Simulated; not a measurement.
Consider the following.

InP:
```
InP
1.0
    4.14878     0.00000     0.00000
   -2.07439     3.59295     0.00000
    0.00000     0.00000     6.80899
In P
2 2
Direct
  0.66667   0.33333   0.50021
  0.33333   0.66667   0.00021
  0.66667   0.33333   0.87479
  0.33333   0.66667   0.37479
```

This is the PBEsol-relaxed structure. x, y and z are the axes in which the lattice vectors are written.

Question: All from DFT-PBEsol with PAW potentials, unless another level is named. Predict the bulk modulus (Birch–Murnaghan fit).

Answer: 66.5 GPa.

Question: Give the piezoelectric stress constants (proper, relaxed ions, C/m²).

Answer: e15 = e24 = -0.03, e31 = e32 = -0.08, e33 = 0.02.

Question: Next, the elastic constants (relaxed ions, GPa)?

Answer: C11 = 113, C12 = 48.9, C13 = 36.8, C33 = 130, C44 = 26.3.

Space group P6_3mc (wurtzite). The first step of the workflow began from a Materials Project structure, measured or hypothetical; the Crystallography Open Database copy checked does not list it. It is not the phase usual at ambient conditions (space group No. 216). Symmetry was held in the PBEsol relaxation; whether a distortion lowers the energy is not shown.

Potentials: the later of the program's two PAW sets.
